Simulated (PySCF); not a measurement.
I2Sn (SMILES [I][Sn][I]): properties at several levels of theory

**Molecular properties.** Dipole moment: 3.06 D (M06-2X/def2-TZVPD, PySCF) [1]. Dipole moment: 2.52 D (PBE/def2-TZVPD, PySCF) [1]. Dipole moment: 2.17 D (r2SCAN/def2-TZVPD, PySCF) [2]. Highest occupied level: -8.24 eV (M06-2X/def2-TZVPD, PySCF) [1]. Highest occupied level: -6.31 eV (PBE/def2-TZVPD, PySCF) [1]. Highest occupied level: -6.52 eV (r2SCAN/def2-TZVPD, PySCF) [2]. Mean static polarisability: 122 bohr³ (M06-2X/def2-TZVPD, PySCF) [1]. Mean static polarisability: 129 bohr³ (PBE/def2-TZVPD, PySCF) [1]. Mean static polarisability: 120 bohr³ (r2SCAN/def2-TZVPD, PySCF) [2]. Orbital gap: 5.61 eV (M06-2X/def2-TZVPD, PySCF) [1]. Orbital gap: 2.33 eV (PBE/def2-TZVPD, PySCF) [1]. Orbital gap: 2.72 eV (r2SCAN/def2-TZVPD, PySCF) [2].

[1] gas phase, geometry B3LYP-D3(BJ)/def2-SVP. [2] gas phase, geometry ωB97X-D3(BJ)/def2-SVP.

Read each number with its level of theory.
